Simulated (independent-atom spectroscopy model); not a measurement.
Calculated for a thin film: kinematic factor at the mean atomic weight, Rutherford cross section in the laboratory frame with L'Ecuyer screening, area = atoms × cross section. Energy loss, isotope splitting and nuclear resonances are left out, resolution is ideal, and atoms about as light as the ion give no peak. Conditions: 2 MeV ⁴He ions, scattering angle 150°.

Task: Which composition gives this spectrum?

| energy (keV) | relative intensity |
| --- | --- |
| 1170 | 19.0 |
| 1252 | 100.0 |
| 1376 | 78.8 |

In this model the signal per atom, relative to the largest, is 0.482 for the peak at 1170, 0.634 for the peak at 1252, 1.00 for the peak at 1376.

A. Ca₂SiS
B. Ca₂Si₃S₄
C. Ca₂SiS₄
D. Ca₂Si₃S₃

Result: C. Assignments: 1170 Si, 1252 S, 1376 Ca. Intensity over signal per atom gives Si 19.0/0.482 ≈ 39, S 100.0/0.634 ≈ 160, Ca 78.8/1.00 ≈ 79, in the ratio 1 : 4 : 2.
